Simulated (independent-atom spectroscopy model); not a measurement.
## X-ray reflectivity of W / GaN

Model calculation of the specular X-ray reflectivity by Parratt recursion with Névot-Croce roughness and Henke factors; no beam divergence or background; θ is the grazing angle of incidence, not 2θ. Photon energy 10000 eV; layers from the top.

```csv
layer,density (g/cm³),thickness (nm),roughness of its top (nm)
W,16.73,6.85,0.37
GaN,6.15,substrate,0.77
```

```
θ (°)  log₁₀ R
  0.1    -0.01
 0.15    -0.02
  0.2    -0.03
 0.25    -0.05
  0.3    -0.12
 0.35    -0.22
  0.4    -0.37
 0.45    -0.60
  0.5    -0.93
 0.55    -1.36
  0.6    -1.92
 0.65    -2.42
  0.7    -2.39
 0.75    -2.25
  0.8    -2.22
 0.85    -2.28
  0.9    -2.42
 0.95    -2.62
    1    -2.88
 1.05    -3.16
  1.1    -3.36
 1.15    -3.41
  1.2    -3.39
 1.25    -3.37
  1.3    -3.40
 1.35    -3.48
  1.4    -3.59
 1.45    -3.73
  1.5    -3.89
 1.55    -4.03
  1.6    -4.14
 1.65    -4.20
  1.7    -4.25
 1.75    -4.29
  1.8    -4.35
 1.85    -4.43
  1.9    -4.52
 1.95    -4.62
    2    -4.72
 2.05    -4.81
```

The reflectivity stays below one half from 0.4° on. Away from its ends the grid shows 2 minima deeper than 0.02 in log₁₀ R, and log₁₀ R is -4.8 at 2.05°.
